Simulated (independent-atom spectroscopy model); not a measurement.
Simulated: specular X-ray reflectivity by Parratt recursion with Névot-Croce roughness and Henke factors; no beam divergence or background; θ is the grazing angle of incidence, not 2θ. Photon energy 10000 eV (λ = 1.2398 Å).

Question: A film of SnO₂ lies on Si (density 2.33 g/cm³, roughness 0.96 nm). What thickness, density and surface roughness give this curve?

```
θ (°)  log₁₀ R
  0.1    -0.02
 0.15    -0.03
  0.2    -0.06
 0.25    -0.13
  0.3    -0.44
 0.35    -1.78
  0.4    -1.54
 0.45    -1.67
  0.5    -2.49
 0.55    -2.92
  0.6    -2.51
 0.65    -2.73
  0.7    -3.55
 0.75    -3.89
  0.8    -3.44
 0.85    -3.59
  0.9    -4.27
 0.95    -5.04
    1    -4.40
 1.05    -4.43
  1.1    -4.95
 1.15    -6.14
  1.2    -5.47
 1.25    -5.34
  1.3    -5.70
 1.35    -6.70
  1.4    -6.73
 1.45    -6.37
  1.5    -6.57
 1.55    -7.29
  1.6    -8.31
 1.65    -7.54
  1.7    -7.58
 1.75    -8.08
```

Answer: The curve was made with thickness 15.9 nm, density 6.58 g/cm³ and roughness 0.98 nm. In a fit the fringe spacing fixes the thickness, the fringe contrast, and the critical angle where the film's is the higher one, the density, and the decay at high angle the roughness. Three successive clear minima on this grid, from 1.15° to 1.6°, give λ/(2Δsin θ) ≈ 16 nm without a refraction correction.
